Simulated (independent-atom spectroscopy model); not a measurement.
X-ray reflectivity of AlN / Al₂O₃

Simulated: specular X-ray reflectivity by Parratt recursion with Névot-Croce roughness and Henke factors; no beam divergence or background; θ is the grazing angle of incidence, not 2θ. Photon energy 6930.3 eV; layers from the top.

```
layer  density (g/cm³)  thickness (nm)  roughness of its top (nm)
  AlN             2.93            1.73                       0.58
Al₂O₃             3.95       substrate                       0.58
```

(θ (°), log₁₀ R): (0.100, 0.00), (0.150, -0.01), (0.200, -0.01), (0.250, -0.02), (0.300, -0.03), (0.350, -0.56), (0.400, -1.13), (0.450, -1.49), (0.500, -1.78), (0.550, -2.03), (0.600, -2.25), (0.650, -2.46), (0.700, -2.65), (0.750, -2.83), (0.800, -3.00), (0.850, -3.17), (0.900, -3.33), (0.950, -3.49), (1.000, -3.64), (1.050, -3.79), (1.100, -3.94), (1.150, -4.09), (1.200, -4.23), (1.250, -4.37), (1.300, -4.50), (1.350, -4.62), (1.400, -4.74), (1.450, -4.85), (1.500, -4.94), (1.550, -5.03), (1.600, -5.11), (1.650, -5.18), (1.700, -5.24), (1.750, -5.30), (1.800, -5.35), (1.850, -5.40), (1.900, -5.45), (1.950, -5.50), (2.000, -5.55), (2.050, -5.60), (2.100, -5.65), (2.150, -5.70), (2.200, -5.76), (2.250, -5.81), (2.300, -5.88), (2.350, -5.94), (2.400, -6.00), (2.450, -6.07), (2.500, -6.14), (2.550, -6.21)

The reflectivity stays below one half from 0.35° on. Away from its ends the grid shows no minima deeper than 0.02 in log₁₀ R, and log₁₀ R is -6.2 at 2.55°.
